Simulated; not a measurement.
BRu3 and its competing phases

Theory: DFT PBE, scalar-relativistic, plane waves, PAW. All cells share a 420 eV cutoff and Γ-centred k meshes spaced at most about 0.3 Å⁻¹ (about 0.25 or finer for metals, 2π included). No spin polarisation.

Formation energies are uncorrected and refer to the elements' standard structures at the same level.

All energies are static (0 K, no zero-point motion).

The competitors are the elements and 4 reference phases of this chemical system (from databases or known types: B2Ru, B3Ru2, B3Ru7, B8Ru11), relaxed at the same level; other known phases may be missing.

The candidate was reached from: random cell.

```
B Ru
1.0
     4.46110    0.00000    0.00000
    -2.23055    3.86342    0.00000
     0.00000    0.00000    3.98012
B Ru
1 3
Direct
  0.00000 0.00000 0.00000
  0.33333 0.66667 0.50000
  0.66667 0.33333 0.50000
  0.00000 0.00000 0.50000
```

The lowest competing mixture at this composition:

```tsv
phase	space group	source	share of atoms	ΔE_f (eV/atom)
Ru	-	element	0.5833	0.000
B3Ru2	P6_3/mmc (No. 194)	COD	0.4167	-0.330
```

Task: What are the hull's energy here, the candidate's formation energy and its margin?

Result: The hull lies at -0.138 eV/atom, the weighted sum of the last column. The candidate has 1.607 eV/atom, which is 1.75 eV/atom above it (1.74 eV/atom from unrounded values). The candidate matches no cell in the subsets of the Crystallography Open Database and the Materials Project at hand. A phase this far over the hull is unlikely to be made.
